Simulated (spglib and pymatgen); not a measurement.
SnO2: one structure

Space group Pbcn (No. 60); a = 4.735 Å, b = 5.751 Å, c = 5.247 Å, α = β = γ = 90.00°

| atom | site | symmetry | x | y | z |
|---|---|---|---|---|---|
| Sn | 4c | .2. | 0.0000 | 0.1654 | 0.7500 |
| O | 8d | 1 | 0.2303 | 0.1071 | 0.4214 |

Q: Compute the powder pattern for neutron radiation (λ = 1.5401 Å).

A: Simulated powder pattern, neutron, λ = 1.5401 Å (kinematic, ideal powder, no thermal factors, coherent scattering alone; the 30 strongest lines at most, above 1 %, up to 2θ = 90°):

| 2θ (°) | d (Å) | I/Imax (%) | hkl |
|---|---|---|---|
| 24.32 | 3.655 | 24 | (110) |
| 29.75 | 2.999 | 44 | (111) |
| 37.96 | 2.368 | 7.3 | (200) |
| 39.21 | 2.295 | 50 | (102) |
| 40.48 | 2.226 | 100 | (121) |
| 42.36 | 2.131 | 6.1 | (112) |
| 46.82 | 1.938 | 7.9 | (022) |
| 49.83 | 1.828 | 11 | (220) |
| 51.36 | 1.777 | 16 | (130) |
| 51.97 | 1.758 | 51 | (202) |
| 52.99 | 1.726 | 73 | (221) |
| 58.43 | 1.578 | 22 | (113) |
| 62.04 | 1.494 | 70 | (023) |
| 63.12 | 1.471 | 17 | (132) |
| 63.57 | 1.462 | 21 | (311) |
| 64.77 | 1.438 | 22 | (040) |
| 67.47 | 1.387 | 13 | (041) |
| 69.41 | 1.352 | 18 | (302) |
| 70.28 | 1.338 | 37 | (321) |
| 70.71 | 1.331 | 8.2 | (141) |
| 71.59 | 1.317 | 10 | (312) |
| 75.05 | 1.264 | 22 | (104) |
| 75.09 | 1.264 | 12 | (223) |
| 77.60 | 1.229 | 8.8 | (240) |
| 78.40 | 1.218 | 28 | (142) |
| 81.16 | 1.184 | 24 | (400) |
| 84.31 | 1.147 | 20 | (204) |
| 87.57 | 1.113 | 26 | (242) |
| 88.34 | 1.105 | 17 | (332) |
| 89.57 | 1.093 | 9.4 | (151) |

The structure is the DFT-relaxed one (GGA, GGA+U or r2SCAN) of Materials Project entry mp-12978. Worked out with spglib and pymatgen to 0.01 Å.
